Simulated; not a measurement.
Input and command of a calculation (plane waves; scalar-relativistic PAW potentials unless the input names others):

```yaml
crystal:
  lattice:
    - [3.849711945, 0.0, 0.0]
    - [0.0, 3.849711945, 0.0]
    - [0.0, 0.0, 4.02558711]
  atoms:
    - { symbol: Li, position: [0.0, 0.5, 0.5] }
    - { symbol: Li, position: [0.5, 0.0, 0.5] }
    - { symbol: Li, position: [0.5, 0.5, 0.0] }
    - { symbol: Cl, position: [0.0, 0.0, 0.0] }
    - { symbol: O, position: [0.5, 0.5, 0.5] }
basis:
  ecutwfc: 420
kpoints:
  mp_grid: { grid: [1, 1, 1] }
hamiltonian:
  xc: pbe
scf:
  occupations: { method: gaussian, width: 0.05 }
  max_iter: 50
output:
  forces: true
  eigenvalues: true
  stress: true
```

```bash
dft run input.yaml --threads 1 --pin off --max-ram 1228MiB --backend cpu --events-out ev --progress --plain --runs-dir out
```

Abridged log:
```
Basis set: ecut = 420 eV, 1189 PW (Γ), exchange–correlation on 54×54×54 points (8 copies of the dense FFT grid, shifted against one another)
Bands: 16, of which v1, the nominal top of the filled ones, is band 11 counted from 1 (10 counted from 0)
Symmetry: 16 space group operations
k-points: 1
SCF iter   1: F=—  HF=-2265.902008 eV  |F-HF|=—  |Δ(HF+E_count)|=         —  Δρ=2.08e-2  dr2=3.83e-1  ethr=1.77e-3  ⟨swp⟩=5.0  Hψ=80  notcnv=0
SCF iter   2: F=—  HF=-2265.837856 eV  |F-HF|=—  |Δ(HF+E_count)|=   6.42e-2  Δρ=8.99e-3  dr2=6.56e-2  ethr=1.74e-3  ⟨swp⟩=3.0  Hψ=35  notcnv=0  defer=1
SCF iter   3: F=—  HF=-2265.866361 eV  |F-HF|=—  |Δ(HF+E_count)|=   2.85e-2  Δρ=2.98e-3  dr2=4.24e-3  ethr=2.98e-4  ⟨swp⟩=2.0  Hψ=25  notcnv=0  defer=1
SCF iter   4: F=—  HF=-2265.873383 eV  |F-HF|=—  |Δ(HF+E_count)|=   7.02e-3  Δρ=1.76e-3  dr2=1.49e-3  ethr=1.93e-5  ⟨swp⟩=2.0  Hψ=27  notcnv=0
automatic band count: iteration 4 solves 15 bands in place of 16: the levels show a gap, and the empty bands left out lie too high to hold charge; the band table lists the bands solved (type scf.n_extra_bands for more)
SCF iter   5: F=—  HF=-2265.873042 eV  |F-HF|=—  |Δ(HF+E_count)|=   3.41e-4  Δρ=2.12e-4  dr2=1.91e-5  ethr=6.76e-6  ⟨swp⟩=2.0  Hψ=23  notcnv=0
SCF iter   6: F=—  HF=-2265.872862 eV  |F-HF|=—  |Δ(HF+E_count)|=   1.80e-4  Δρ=4.35e-5  dr2=8.87e-7  ethr=8.68e-8  ⟨swp⟩=2.0  Hψ=23  notcnv=0
SCF iter   7: F=-2265.872862 eV  HF=-2265.872862 eV  |F-HF|=9.09e-9  |Δ(HF+E_count)|=   3.31e-7  Δρ=5.74e-6  dr2=1.82e-8  ethr=4.55e-10  ⟨swp⟩=5.0  Hψ=69  notcnv=0
SCF 1 converged in 7 iterations: F = -2265.872862 eV  dr2 = 1.82e-8
SCF converged after 7 iterations
Free energy (F): -2265.872862 eV
Harris-Foulkes:  -2265.872862 eV  (|F-HF|=9.09e-9)
Internal energy: -2265.872862 eV  (E = F + TS)
E sigma→0 (E₀):  -2265.872862 eV
Fermi energy:    5.490970 eV
--- Forces (eV/Å), atoms counted from 1 ---
  atom   1  Li     0.00000000     0.00000000     0.00000000
  atom   2  Li     0.00000000     0.00000000     0.00000000
  atom   3  Li     0.00000000     0.00000000     0.00000000
  atom   4  Cl     0.00000000     0.00000000     0.00000000
  atom   5  O      0.00000000     0.00000000     0.00000000
--- Stress (GPa, compression-positive) ---
        4.324551       0.000000       0.000000
        0.000000       4.324551       0.000000
        0.000000       0.000000       3.417659
  P = ⅓ Tr σ = 4.0223 GPa (40.223 kbar)
```

What should be changed?

The fault is one k-point for a small cell (kpoints.mp_grid.grid: [6, 6, 6] → [1, 1, 1], the first being the value of the sound run). Setting it back cures it. The run converged all the same, with an energy at zero smearing 347 meV/atom above the reference's, pressure 4.02 GPa, largest force 0.000 eV/Å, gap on the mesh 5.31 eV, so convergence alone doesn't show that an input is right. A reference run from the same start on usual settings converged with pressure -0.72 GPa, largest force 0.000 eV/Å, gap on the mesh 4.65 eV.

Time and hardware: 3 timed runs behind this (inputs of 5 atoms) took 0.55 to 2.4 s of wall time each, on one thread (processor not recorded). The program was a development build.
